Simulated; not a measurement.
**Is this CoRu₂ stable against decomposition?**

The calculation used DFT PBE, scalar-relativistic, plane waves, PAW. Settings: cutoff 420 eV, Γ-centred meshes spaced at most about 0.3 Å⁻¹, and about 0.25 Å⁻¹ or finer for metals (2π included), Gaussian smearing. Spin is collinear.

The zero of energy is the elements' standard structures at the same level; no fitted shifts are applied.

All energies are static (0 K, no zero-point motion). The magnetic state reached may not be the lowest.

The competitors are the elements and 2 reference phases of this chemical system (from databases or known types: Co3Ru, CoRu), relaxed at the same level; other known phases may be missing.

The candidate was reached from: Co and Ru ordered on fcc sites.

```cif
data_structure
_symmetry_space_group_name_H-M 'P-3m1'
_symmetry_Int_Tables_number 164
_cell_length_a 2.6526
_cell_length_b 2.6526
_cell_length_c 6.3750
_cell_angle_alpha 90.000
_cell_angle_beta 90.000
_cell_angle_gamma 120.000
_cell_volume 38.85
loop_
_atom_site_label
_atom_site_type_symbol
_atom_site_symmetry_multiplicity
_atom_site_Wyckoff_symbol
_atom_site_fract_x
_atom_site_fract_y
_atom_site_fract_z
_atom_site_occupancy
Co1 Co 1 a 0.00000 0.00000 0.00000 1
Ru1 Ru 2 d 0.33333 0.66667 0.67094 1
```

**Question.** Into what would it decompose?

**Answer.** Its formation energy is 0.183 eV/atom. The lowest competing mixture at this composition is this:

| phase | space group | source | share of atoms | ΔE_f (eV/atom) |
| --- | --- | --- | --- | --- |
| Co | - | element | 0.3333 | -0.0005 |
| Ru | - | element | 0.6667 | 0.000 |

The lowest database cell of Co (-0.0005) lies slightly below the reference, hence the non-zero entry.

The mixture lies at 0.000 eV/atom, and the candidate lies 183 meV/atom above it. The candidate matches no cell in the subsets of the Crystallography Open Database and the Materials Project at hand. It is metastable at best. Whether it is a true minimum wasn't tested by phonons. 
